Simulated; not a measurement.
LiF (zinc blende, F-43m) at seven volumes, r²SCAN in a plane-wave PAW code, scaled uniformly. One row is withheld.

```json
[
 {"V (Å³/atom)": "8.972", "P (GPa)": "6.76", "gap on the k-mesh (eV)": "9.25"},
 {"V (Å³/atom)": "9.268", "P (GPa)": "4.15", "gap on the k-mesh (eV)": "9.04"},
 {"V (Å³/atom)": "9.564", "P (GPa)": "1.93", "gap on the k-mesh (eV)": "8.85"},
 {"V (Å³/atom)": "9.860", "P (GPa)": "0.02", "gap on the k-mesh (eV)": "8.67"},
 {"V (Å³/atom)": "10.155", "P (GPa)": "?", "gap on the k-mesh (eV)": "?"},
 {"V (Å³/atom)": "10.451", "P (GPa)": "-3.01", "gap on the k-mesh (eV)": "8.35"},
 {"V (Å³/atom)": "10.747", "P (GPa)": "-4.20", "gap on the k-mesh (eV)": "8.20"}
]
```

Q: Fit the shown pressures and predict the withheld one.

A: P = (3/2)B₀(x^(7/2) − x^(5/2))[1 + (3/4)(B′ − 4)(x − 1)] with x = (V₀/V)^(2/3). Least squares on the six rows gives V₀ = 9.863 Å³/atom, B₀ = 58.6 GPa, B′ = 4.16. At V = 10.155, x = 0.9807 and P = -1.61 GPa. The run itself gave -1.61 GPa.

Q: Do the same for the gap.

A: A parabola in y = ln(V/V₀) gives E_g = 8.67 + (-5.8)y + (4)y² eV; at y = 0.0292 that is 8.50 eV. The run gave 8.51 eV.

The start of the workflow was typed in or built on a structure type; neither database checked (COD, Materials Project) lists it. It is not the phase usual at ambient conditions (space group No. 225). Symmetry was held in the r²SCAN relaxation; its stability against distortions is not shown here.

Potentials: the earlier of the program's two PAW sets. The files were generated under PBE; for other functionals the program regenerates the frozen cores, and for LDA and PBEsol the local potential too.
